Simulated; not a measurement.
A: CsPbCl$_{3}$ (cubic perovskite), a = 5.736 Å, b = 5.736 Å, c = 5.736 Å, α = 90.00°, β = 90.00°, γ = 90.00°
B: GaN (zinc blende), a = b = c = 4.5485 Å, α = β = γ = 90.00°
C: Mg$_{2}$Ge (anti-fluorite), a = 6.4212 Å, b = 6.4212 Å, c = 6.4212 Å, α = 90.00°, β = 90.00°, γ = 90.00°
D: hypothetical PbTe (zinc blende), a = b = c = 7.3355 Å, α = β = γ = 90.00°

Scan: energy over volume and axial ratio (atoms clamped). All come from one method, each on a k mesh of its own. All were relaxed with their symmetry unable to fall. PbTe was placed on the zincblende prototype; in this space group it isn't among the measured cells at hand, so it is a hypothetical phase, unless it forms under other conditions; the measured ambient cells at hand have space group No. 225. Spin-orbit coupling is left out. This is a high-temperature form of CsPbCl3.

Question: Rank these by shear modulus C′ = (C11 − C12)/2 (fitted) (lowest first), as PBE (plane waves to 420 eV, PAW, scalar-relativistic) gives it.

Answer: D (2 GPa), A (20 GPa), C (43 GPa), B (61 GPa)

(A scan under strain: stresses follow from slopes of the energy per volume, elastic moduli from its curvatures.)
